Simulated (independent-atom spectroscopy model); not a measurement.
## TbTiGe: X-ray fluorescence

Material: TbTiGe, density 7.45 g/cm³ (from a cell in the Crystallography Open Database). Simulated primary fluorescence of a thick homogeneous sample (Sherman equation, xraylib cascade cross sections); no secondary enhancement or detector response. Only a fixed set of main lines is modelled (Kα, Kβ; from Sc Lℓ, Lη, Lα, Lβ1-4,6,15, Lγ1-3; from Gd Mα and Mβ, which are rough), and Siegbahn partners within 80 eV are merged at their weighted mean. Lines under 1 keV or 0.3 % are left out.

Input settings:

```yaml
task: "xrf"
elements: ["Tb", "Ti", "Ge"]
counts: [1, 1, 1]
density: 7.45   # g/cm^3
photon_energy: 59.54   # keV
incidence_angle: 45   # deg
take_off_angle: 45   # deg
```

Conditions: 59.54 keV photons, incidence 45°, take-off 45° from the surface.

```tsv
energy (keV)	assignment	relative intensity	depth (μm)
6.269	Tb Lα1,2	0.98	4.1
6.977	Tb Lβ1	0.71	5.4
9.876	Ge Kα1,2	0.45	4.7
43.744	Tb Kα2	54.8	75
44.482	Tb Kα1	100.0	77
50.228	Tb Kβ3	11.8	85
50.384	Tb Kβ1	22.9	86
51.702	Tb Kβ2	8.0	87
```

The depth is the 1/e sampling depth of each line in this geometry.

No peak is listed for Ti: its lines are not excited, lie outside the range or fall under the cut.
